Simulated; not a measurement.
One crystal and one scan (energy against volume) at two levels, r2SCAN (plane waves to 500 eV, PAW, scalar-relativistic) and PBEsol (plane waves to 420 eV, PAW, scalar-relativistic), each from its own relaxed cell, both on a 9×9×5 k-mesh.

The crystal is MgSe (wurtzite); the cell is scaled evenly about its relaxed volume V₀.

The energy includes the smearing's −TS. MgSe was relaxed with its symmetry unable to fall. This structure of MgSe comes from the Materials Project and wasn't matched to a measured cell, so whether it has been observed is unchecked; the measured ambient cells at hand have space group No. 225. With the shape held, the modulus is that of even scaling; a crystal free to change shape is softer.

```json
[
 {"quantity": "Lattice constant a (Å)", "run 1": "4.220", "run 2": "4.222"},
 {"quantity": "Lattice constant c (Å)", "run 1": "6.783", "run 2": "6.815"},
 {"quantity": "Relaxed volume (Å³/atom)", "run 1": "26.15", "run 2": "26.30"},
 {"quantity": "Band gap of the relaxed cell, no spin-orbit coupling (eV)", "run 1": "2.52", "run 2": "3.35"},
 {"quantity": "Bulk modulus at fixed cell shape B₀ (third-order Birch-Murnaghan fit) (GPa)", "run 1": "47.5", "run 2": "49.6"}
]
```

Problem. Which run is which level?

Solution. Run 2 is r2SCAN, run 1 is PBEsol. r2SCAN gives the higher value for: lattice constant c; relaxed volume; band gap of the relaxed cell, no spin-orbit coupling; bulk modulus at fixed cell shape B₀. They agree on: lattice constant a (within 0.2 %).

(Under strain, the slope of the energy per volume gives the stress and its curvature an elastic modulus.)
